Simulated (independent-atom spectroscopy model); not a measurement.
Simulated ion backscattering from a thin film (Rutherford cross sections with L'Ecuyer screening, mean atomic weights, no energy loss or resonances); ideal resolution, and atoms about as light as the ion give no peak. Conditions: 3 MeV ⁷Li ions, scattering angle 170°.

Question: Which composition gives this spectrum?

```csv
energy (keV),relative intensity
2353,38.6
2497,21.3
2604,100.0
```

In this model the signal per atom, relative to the largest, is 0.386 for the peak at 2353, 0.638 for the peak at 2497, 1.00 for the peak at 2604.

A. EuIn₃Au₃
B. EuIn₄Au₂
C. EuIn₄Au
D. EuIn₂Au

Answer: A. Assignments: 2353 In, 2497 Eu, 2604 Au. Intensity over signal per atom gives In 38.6/0.386 ≈ 100, Eu 21.3/0.638 ≈ 33, Au 100.0/1.00 ≈ 100, in the ratio 3 : 1 : 3.
